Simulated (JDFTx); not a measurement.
An input for a modified build of JDFTx (Li(110), linear PCM (GLSSA13), water, 1 M KF; bohr, hartree) and the course of its log:

```
lattice \
  8.1894305172 0.0000000000 0.0000000000 \
  0.0000000000 5.7908018465 0.0000000000 \
  0.0000000000 0.0000000000 41.7629473542
coords-type Lattice
ion Li 0.0000000000 0.0000000000 -0.1386588400 0
ion Li 0.5000000000 0.5000000000 -0.0693294200 0
ion Li 0.0000000000 0.0000000000 0.0000000000 0
ion Li 0.5000000000 0.5000000000 0.0693294200 0
ion Li 0.0000000000 0.0000000000 0.1386588400 0
ion-species pseudo/li_pbe_v1.4.upf
elec-cutoff 20 100
elec-ex-corr gga-PBE
coulomb-interaction Slab 001
coulomb-truncation-embed 0 0 0
kpoint-folding 6 8 1
elec-smearing Fermi 0.01
elec-n-bands 18
electronic-scf nIterations 100 energyDiffThreshold 1e-08
fluid LinearPCM
pcm-variant GLSSA13
fluid-solvent H2O
fluid-cation K+ 1
fluid-anion F- 1
fluid-minimize nIterations 400 knormThreshold 1e-11
wavefunction read vac.wfns
elec-initial-eigenvals vac.eigenvals
dump-name f0.$VAR
dump End State Ecomponents EigStats BandEigs Forces ElecDensity IonicPositions Fillings Kpoints Dtot FluidDebug BoundCharge FluidDensity
```

```
[one cycle in 5 is shown, and the last three; fluid-solver lines are left out]
	FillingsUpdate:  mu: -0.089346339  nElectrons: 15.000000
SCF: Cycle:  0   F: -36.177652823877999   dF: -1.172e-02   |Residual|: 1.135e-02   |deigs|: 4.352e-03
	FillingsUpdate:  mu: -0.003213561  nElectrons: 15.000000
SCF: Cycle:  5   F: -35.808053410092633   dF: +3.687e-01   |Residual|: 5.419e-02   |deigs|: 2.561e-02
	FillingsUpdate:  mu: -0.069012702  nElectrons: 15.000000
SCF: Cycle: 10   F: -36.184559163670393   dF: +5.123e-03   |Residual|: 8.823e-03   |deigs|: 1.004e-02
	FillingsUpdate:  mu: -0.005004639  nElectrons: 15.000000
SCF: Cycle: 15   F: -35.845535426986707   dF: +3.320e-01   |Residual|: 5.738e-02   |deigs|: 2.284e-02
	FillingsUpdate:  mu: -0.066052492  nElectrons: 15.000000
SCF: Cycle: 20   F: -36.169371719230043   dF: +1.777e-02   |Residual|: 1.838e-02   |deigs|: 1.331e-02
	FillingsUpdate:  mu: -0.023571755  nElectrons: 15.000000
SCF: Cycle: 25   F: -36.173365729155321   dF: -1.464e-02   |Residual|: 1.798e-02   |deigs|: 5.547e-03
	FillingsUpdate:  mu: -0.015238613  nElectrons: 15.000000
SCF: Cycle: 30   F: -36.139252242243025   dF: +7.829e-03   |Residual|: 2.706e-02   |deigs|: 4.251e-03
	FillingsUpdate:  mu: -0.032216505  nElectrons: 15.000000
SCF: Cycle: 35   F: -36.185122889797952   dF: +5.468e-03   |Residual|: 1.343e-02   |deigs|: 1.853e-03
	FillingsUpdate:  mu: -0.022178133  nElectrons: 15.000000
SCF: Cycle: 40   F: -35.996614448039111   dF: +1.941e-01   |Residual|: 4.800e-02   |deigs|: 2.674e-02
	FillingsUpdate:  mu: -0.021743983  nElectrons: 15.000000
SCF: Cycle: 45   F: -36.195045869816077   dF: -7.291e-02   |Residual|: 1.660e-02   |deigs|: 1.412e-02
	FillingsUpdate:  mu: -0.034780231  nElectrons: 15.000000
SCF: Cycle: 50   F: -36.205759725623409   dF: -5.626e-02   |Residual|: 9.187e-03   |deigs|: 1.845e-02
	FillingsUpdate:  mu: -0.030241856  nElectrons: 15.000000
SCF: Cycle: 55   F: -36.191370138675282   dF: +1.262e-02   |Residual|: 1.277e-02   |deigs|: 6.103e-03
	FillingsUpdate:  mu: -0.022861982  nElectrons: 15.000000
SCF: Cycle: 60   F: -36.185783818485859   dF: +2.604e-03   |Residual|: 1.990e-02   |deigs|: 5.010e-03
	FillingsUpdate:  mu: -0.029102712  nElectrons: 15.000000
SCF: Cycle: 65   F: -36.191255261595010   dF: +1.060e-04   |Residual|: 1.891e-02   |deigs|: 3.882e-03
	FillingsUpdate:  mu: -0.025290443  nElectrons: 15.000000
SCF: Cycle: 70   F: -36.199556375226813   dF: -9.958e-03   |Residual|: 1.325e-02   |deigs|: 3.524e-03
	FillingsUpdate:  mu: -0.024109292  nElectrons: 15.000000
SCF: Cycle: 75   F: -36.183759125569324   dF: -4.450e-02   |Residual|: 2.066e-02   |deigs|: 9.212e-03
	FillingsUpdate:  mu: -0.031588851  nElectrons: 15.000000
SCF: Cycle: 80   F: -36.201969885931142   dF: -2.198e-04   |Residual|: 1.615e-02   |deigs|: 1.592e-03
	FillingsUpdate:  mu: -0.033284928  nElectrons: 15.000000
SCF: Cycle: 85   F: -36.209453483583722   dF: +2.030e-03   |Residual|: 1.916e-02   |deigs|: 5.436e-03
	FillingsUpdate:  mu: -0.047713212  nElectrons: 15.000000
SCF: Cycle: 90   F: -36.225433258112780   dF: -7.380e-03   |Residual|: 1.807e-02   |deigs|: 1.298e-02
	FillingsUpdate:  mu: -0.036981083  nElectrons: 15.000000
SCF: Cycle: 95   F: -36.210363420053532   dF: +3.843e-03   |Residual|: 2.210e-02   |deigs|: 9.489e-04
	FillingsUpdate:  mu: -0.035284784  nElectrons: 15.000000
SCF: Cycle: 97   F: -36.155545536048777   dF: +6.909e-02   |Residual|: 3.302e-02   |deigs|: 2.317e-02
	FillingsUpdate:  mu: -0.035757415  nElectrons: 15.000000
SCF: Cycle: 98   F: -36.161574579328224   dF: -6.029e-03   |Residual|: 3.188e-02   |deigs|: 9.032e-04
	FillingsUpdate:  mu: -0.026875829  nElectrons: 15.000000
SCF: Cycle: 99   F: -36.143334760701528   dF: +1.824e-02   |Residual|: 3.865e-02   |deigs|: 8.947e-03
SCF: None of the convergence criteria satisfied after 100 iterations.
IonicMinimize: Iter:   0  F: -36.143334760701528  |grad|_K:  0.000e+00
IonicMinimize: Converged (|grad|_K<1.000000e-04).
```

This run gave no converged result. The electronic loop ended without meeting its threshold, so the last energy, levels and forces aren't results.
